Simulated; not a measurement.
BeS in space group P6_422 (No. 181; Be on 3c, S on 3d), a = 3.4369 Å, b = 3.4369 Å, c = 7.8047 Å, α = 90.00°, β = 90.00°, γ = 120.00°.

This is the r²SCAN+D4-relaxed structure.

Task: All from plane-wave PAW r²SCAN+D4, unless another level is named. Estimate the Bader charges.

Result: Be +1.68, S -1.68 e.

The start of the workflow was typed in or built on a structure type; neither database checked (COD, Materials Project) lists it. COD files the formula under space group No. 216, so this cell is another polymorph or a model. Its standing as an ambient phase is unchecked. The cell was relaxed with r²SCAN+D4 under the symmetry of its start; its stability against distortions is not shown here.

Potentials: the earlier of the program's two PAW sets. The files were generated under PBE; for other functionals the program regenerates the frozen cores, and for LDA and PBEsol the local potential too.
